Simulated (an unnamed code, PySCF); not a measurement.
Question: A design asks for highest occupied level -12 to -9 eV (ωB97X/def2-TZVPD, PySCF); atomisation energy 640 to 950 kcal/mol (CCSD(T)/CBS(cc-pVTZ,cc-pVQZ) + [CCSDT(Q) - CCSD(T)]/cc-pVDZ + core + X2C, the unnamed code); orbital gap 4.7 to 6.2 eV (PBE/def2-TZVPD, PySCF). Which of the computed substances qualify?

Answer: Several could match; the three computed here: 

```tsv
substance	highest occupied level	atomisation energy	orbital gap	conditions
C2H4O2 (SMILES CC(=O)O)	-10.67 eV	804.7 kcal/mol	5.44 eV	gas phase, geometry PBE0-D3(BJ)/def2-SVP (level and gap), B3LYP-D3(BJ)/def2-TZVP (atomisation energy); electronic, to ground-state atoms. No spin-orbit coupling
C2H6O (SMILES CCO)	-10.42 eV	812.0 kcal/mol	5.84 eV	gas phase, geometry B3LYP-D3(BJ)/def2-TZVP; electronic, to ground-state atoms. No spin-orbit coupling
C2H6O (SMILES COC)	-9.93 eV	799.5 kcal/mol	5.67 eV	gas phase, geometry PBE0-D3(BJ)/def2-TZVP (level), B3LYP-D3(BJ)/def2-TZVP (gap); electronic, to ground-state atoms. No spin-orbit coupling
```

Stability and synthesis are not judged here.
